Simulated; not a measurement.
# CmAs (zincblende structure)

Level of theory: DFT, PBEsol, scalar-relativistic, collinear spin; plane waves to 420 eV with PAW datasets, Γ-centred 8×8×8 mesh, 0.05 eV Gaussian smearing; PAW files: the program's generated set soft_2.

```xyz
2
Lattice="0.0000 3.2423 3.2423 3.2423 0.0000 3.2423 3.2423 3.2423 0.0000" Properties=species:S:1:pos:R:3 pbc="T T T"
Cm    0.0000    0.0000    0.0000
As    1.6211    1.6211    1.6211
```

The start was a prototype's sites filled with these elements. The Crystallography Open Database lists the compound in space group Fm-3m (rock salt), so this is a trial structure.

Magnetic state: ferromagnetic, site spin moments Cm 6.64 μB.

Path: Γ–X–U | K–Γ–L–W–X, with Γ = (0.000, 0.000, 0.000), X = (-0.500, -0.500, 0.000), U = (-0.375, -0.375, 0.250), K = (-0.375, 0.000, 0.375), L = (0.000, 0.000, 0.500), W = (-0.500, -0.250, 0.250) in reciprocal vectors of the calculation's cell.

Task: Is it a metal or an insulator, and if it has a gap, where are the band edges on this path?

Result: An insulator with a gap of 0.73 eV on the path, the valence band topping at W and the conduction band bottoming at Γ; the smallest direct gap is 0.97 eV.

Levels between -6 and 6 eV from the Fermi level at the path's named points:
```tsv
point	spin	below E_F (eV)	above E_F (eV)
Γ	up	-2.91 -2.91 -2.91 -2.77 -2.62 -2.62 -2.62 -1.58 -1.58 -1.58	1.45 2.49 2.49
Γ	down	-1.60 -1.60 -1.60	0.36 1.19 1.19 1.19 1.20 1.20 1.20 2.62 3.48 3.48
X	up	-3.51 -2.81 -2.81 -2.72 -2.66 -2.66 -2.60 -2.46 -0.39 -0.39	0.67 2.18 3.71 3.92 3.92
X	down	-3.01 -0.62 -0.62	0.99 1.04 1.10 1.10 1.11 1.47 1.50 1.50 3.05 4.96 5.09 5.09
U and K	up	-3.31 -2.83 -2.74 -2.71 -2.68 -2.65 -2.62 -2.28 -1.19 -0.63	0.76 2.75 2.84 4.75 4.93
U and K	down	-2.56 -1.24 -0.81	1.00 1.03 1.05 1.12 1.12 1.25 1.46 1.76 3.60 3.93
L	up	-2.98 -2.87 -2.87 -2.70 -2.66 -2.66 -2.62 -2.38 -1.24 -1.24	2.48 3.01 3.01 4.05 4.83 4.83
L	down	-2.33 -1.24 -1.24	0.91 1.00 1.05 1.05 1.20 1.25 1.25 3.41 4.05 4.05 4.76 5.76 5.76
W	up	-3.29 -2.82 -2.71 -2.70 -2.68 -2.67 -2.60 -2.04 -1.72 -0.37	0.60 2.43 3.27 4.23 5.62
W	down	-2.28 -1.75 -0.60	0.99 1.05 1.06 1.07 1.20 1.30 1.42 1.55 3.40 4.38 5.35
```

Formal charges Cm³⁺, As³⁻ leave Cm³⁺ with an open 5f⁷ shell. A part-filled shell gives a gap only if something splits it: here on each such atom exchange fills one spin channel and leaves the other empty, so the half-filled shell acts almost as a closed one, and the gap is 0.73 eV.

Within 0.6 eV of the edges the projected states are 69 % As 4p at the top of the valence band and 56 % Cm 5f at the bottom of the conduction band. Without a U the empty f levels lie too low, so this edge is partly the functional's doing; with a U it could pass to the Cm d band and the gap widen.

Semilocal functionals without a U place occupied f levels too high and empty ones too low, so gaps that touch them come out too small. No spin–orbit coupling, a notable omission for heavy elements. The run wasn't fully tested for a lower electronic state. Site moments are of spin, integrated over atomic spheres. No antiparallel order was tried.

Cost: a run of the calculation behind this (2 atoms in its input, 2 SCF iterations) needed 25 s of wall time on 4 threads of Arm Neoverse N1, with a peak memory of 0.51 GiB. Launch command: `dft run input.yaml --threads 4 --pin off --max-ram 4096MiB --backend cpu --events-out ev --progress --plain --runs-dir out`. The host was shared with other jobs. The program was a development build.
